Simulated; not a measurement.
Polymorphs of TiPbO3, each relaxed with the unnamed program at the r²SCAN level (PAW):

A: cubic perovskite (Pm-3m)
a = b = c = 3.9351 Å, α = β = γ = 90.00°

```tsv
atom	site	symmetry	x	y	z
Pb	1a	m-3m	0.0000	0.0000	0.0000
Ti	1b	m-3m	0.5000	0.5000	0.5000
O	3c	4/mm.m	0.0000	0.5000	0.5000
```

B: P4mm
a = b = 3.842 Å, c = 4.485 Å, α = β = γ = 90.00°

| atom | site | symmetry | x | y | z |
|---|---|---|---|---|---|
| Ti | 1b | 4mm | 0.5000 | 0.5000 | 0.4750 |
| Pb | 1a | 4mm | 0.0000 | 0.0000 | 0.0235 |
| O | 1b | 4mm | 0.5000 | 0.5000 | 0.8632 |
| O | 2c | 2mm. | 0.0000 | 0.5000 | 0.3721 |

Q: Put the candidates in order of energy per atom at 0 K, lowest first, for r²SCAN.

A: B (+0 meV/atom), A (+30 meV/atom)

Q: Give each one's gap.

A: A 1.92 eV; B 2.15 eV.

Not the usual ambient phase: A. Relaxed far from the usual cell of the phase: B. Unstable at this level: A. All cells were relaxed under the symmetry of their starts (and spin orders); stability against distortions was not tested throughout. Rows with no word on spin ran without spin polarisation. Spin–orbit coupling is left out wherever it is not named.

Energies hold the estimated change up to a 700 eV cutoff; steps of a few meV lie near the error of the meshes.

Potentials: the later of the program's two PAW sets.
